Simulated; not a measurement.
Total density of states per atom from DFT-PBE with PAW potentials, in 0.25 eV bins, energy from the Fermi level:

(E (eV), states/eV/atom): (-5.05, 0.00); (-4.80, 0.15); (-4.55, 0.20); (-4.30, 0.21); (-4.05, 0.22); (-3.80, 0.24); (-3.55, 0.26); (-3.30, 0.30); (-3.05, 0.39); (-2.80, 0.79); (-2.55, 1.32); (-2.30, 0.78); (-2.05, 0.96); (-1.80, 2.24); (-1.55, 2.90); (-1.30, 4.33); (-1.05, 2.72); (-0.80, 2.52); (-0.55, 2.06); (-0.30, 1.14); (-0.05, 0.35); (0.20, 0.47); (0.45, 0.82); (0.70, 1.17); (0.95, 1.75); (1.20, 0.98); (1.45, 0.85); (1.70, 0.83); (1.95, 1.00); (2.20, 2.93); (2.45, 4.04); (2.70, 3.78); (2.95, 1.57); (3.20, 1.07); (3.45, 0.80); (3.70, 0.68); (3.95, 0.64); (4.20, 0.63)

Which compound is it?
(A) Co, flat triangular-type layer
(B) Re, flat triangular-type layer
(C) Cr, flat triangular-type layer
(D) Pd, flat triangular-type layer

C, Cr, flat triangular-type layer

Space group Cmmm (flat triangular-type). The layer was typed in or built on a layer type; whether it exists free-standing was not checked. It is flat by the symmetry kept. The cell was relaxed with PBE under the symmetry of its start, as lowered by the spin order; whether a distortion lowers the energy is not shown. The final state is antiferromagnetic, not a proven ground state; a ferromagnetic start, the other order tried, lost its moment and ended higher in energy.

Potentials: the later of the program's two PAW sets.
